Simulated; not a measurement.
AlNi3:
```cif
data_AlNi3
_chemical_formula_sum 'Al1 Ni3'
_space_group_name_H-M_alt 'P 1'
_space_group_IT_number 1
_cell_length_a 3.56679
_cell_length_b 3.56679
_cell_length_c 3.56679
_cell_angle_alpha 90.000
_cell_angle_beta 90.000
_cell_angle_gamma 90.000
loop_
_space_group_symop_operation_xyz
  'x, y, z'
loop_
_atom_site_label
_atom_site_type_symbol
_atom_site_fract_x
_atom_site_fract_y
_atom_site_fract_z
_atom_site_occupancy
Al1 Al 0.00000 0.00000 0.00000 1
Ni1 Ni 0.00000 0.50000 0.50000 1
Ni2 Ni 0.50000 0.00000 0.50000 1
Ni3 Ni 0.50000 0.50000 0.00000 1
```
The run started spin-polarised and ended ferromagnetic.

Relaxed with the unnamed program at the PBE level (PAW). Indices refer to the conventional cell of Pm-3m, a = 3.567 Å, b = 3.567 Å, c = 3.567 Å, α = 90.00°, β = 90.00°, γ = 90.00°.

Task: Simulate the powder diffraction pattern (Cu Kα, λ = 1.54184 Å; lines above 1 %) up to 2θ = 90°.

Result: Simulated powder pattern, Cu Kα, λ = 1.54184 Å (kinematic, ideal powder, no thermal factors, no anomalous dispersion; the 30 strongest lines at most, above 1 %, up to 2θ = 90°):

```json
[
 {"2θ (°)": "24.96", "d (Å)": "3.567", "I/Imax (%)": "10", "hkl": "(100)"},
 {"2θ (°)": "35.60", "d (Å)": "2.522", "I/Imax (%)": "8.2", "hkl": "(110)"},
 {"2θ (°)": "43.97", "d (Å)": "2.059", "I/Imax (%)": "100", "hkl": "(111)"},
 {"2θ (°)": "51.22", "d (Å)": "1.783", "I/Imax (%)": "47", "hkl": "(200)"},
 {"2θ (°)": "57.80", "d (Å)": "1.595", "I/Imax (%)": "3.6", "hkl": "(210)"},
 {"2θ (°)": "63.93", "d (Å)": "1.456", "I/Imax (%)": "2.5", "hkl": "(211)"},
 {"2θ (°)": "75.37", "d (Å)": "1.261", "I/Imax (%)": "27", "hkl": "(220)"},
 {"2θ (°)": "80.84", "d (Å)": "1.189", "I/Imax (%)": "1.5", "hkl": "(221)+(300)"}
]
```

The PBE relaxation kept the symmetry of its start. Magnetic state: ferromagnetic, the only order run, not a proven ground state.

Potentials: the later of the program's two PAW sets.
